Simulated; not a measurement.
### Question
Each is relaxed and computed with an electronic-structure code at the PBEsol level (PAW). Which is the only metal?
(A) BW2, I4/mcm (B on 4a, W on 8h)
(B) WO3, P-42_1m (W on 4e, O on 4e, O on 8f)
(C) AlBN2, chalcopyrite
(D) B4C, Cm (Pearson symbol mS30)

### Answer
A, BW2, I4/mcm (B on 4a, W on 8h). BW2: metal; WO3: gap 1.17 eV; B4C: gap 2.82 eV (indirect); AlBN2: gap 2.69 eV (direct). Typed or built starts, not in the databases checked: AlBN2, chalcopyrite. Standing as an ambient phase not checked: BW2, I4/mcm (B on 4a, W on 8h); WO3, P-42_1m (W on 4e, O on 4e, O on 8f); B4C, Cm (Pearson symbol mS30). All cells were relaxed under the symmetry of their starts (and spin orders); stability against distortions was not tested throughout. Rows with no word on spin ran without spin polarisation. Scalar-relativistic: spin–orbit coupling is off unless named, which matters more the heavier the elements.

Potentials: the later of the program's two PAW sets.
